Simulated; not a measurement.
Ti₃C₂S₂:
```xyz
7
Lattice="3.1485 0.0000 0.0000 -1.5743 2.7267 0.0000 0.0000 0.0000 42.0000" Properties=species:S:1:pos:R:3 pbc="T T F"
S      0.0000     0.0000    16.9753
Ti     0.0000     1.8178    18.5515
C      1.5743     0.9089    19.7462
Ti     0.0000     0.0000    21.0000
C      0.0000     1.8178    22.2538
Ti     1.5743     0.9089    23.4485
S      0.0000     0.0000    25.0247
```
Free-standing layer in the xy plane with vacuum along z and no interaction between images.

Relaxed with PBE.

Task: All from the unnamed program at the PBE level (PAW), unless another level is named. Give the highest zone-centre frequency.

Result: 19.30 THz.

Task: What about the dynamical stability at Γ?

Result: no clearly imaginary mode.

Space group P-3m1 (M3X2T2 MXene-type). The layer was typed in or built on a layer type; whether it exists free-standing was not checked. The PBE relaxation kept the symmetry of its start. The run is not spin-polarised. As this level gives no gap, phonon frequencies hold no LO–TO term and depend on the k-mesh and smearing (Fermi–Dirac, 0.1 eV here).

Potentials: the later of the program's two PAW sets.
